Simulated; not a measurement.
MoIr, in the lowest of the structures calculated here: Pmma (No. 51), oP4; a = 4.4111 Å, b = 2.7470 Å, c = 4.7929 Å, α = β = γ = 90.00°; Mo 2e (0.750, 0.000, 0.171); Ir 2f (0.250, 0.500, 0.325). Method: PBEsol (plane waves to 420 eV, PAW, scalar-relativistic). Element references, the lowest calculated here: Ir (Fm-3m), Mo (Im-3m).

Total energies (eV/atom, σ → 0; comparable only within this code, potentials and settings):

```json
[
 {"phase": "MoIr (Pmma)", "E (eV/atom)": "-8348.597"},
 {"phase": "Ir (Fm-3m)", "E (eV/atom)": "-11799.034"},
 {"phase": "Mo (Im-3m)", "E (eV/atom)": "-4897.468"},
 {"phase": "Mo3Ir (Pm-3n)", "E (eV/atom)": "-6622.962"}
]
```

Problem. What is the formation energy of this Pmma form of MoIr from the elements?

Solution. E_f = -8348.597 − [1 × (-4897.468) + 1 × (-11799.034)] / 2 = -0.35 eV/atom (-0.7 eV per formula unit).

Problem. Is it stable against the other phases calculated?

Solution. Yes: the most favourable decomposition, MoIr → 0.67 Ir + 0.33 Mo3Ir (Ir Fm-3m, Mo3Ir Pm-3n), costs 0.28 eV/atom.

This is the hull of the energies calculated here, no anion corrections; phases that were not calculated are missing from it. Values are rounded to 0.01 eV/atom. Spin-orbit coupling is missing from these energies, which matters for elements this heavy. The compounds carry no spin polarisation.
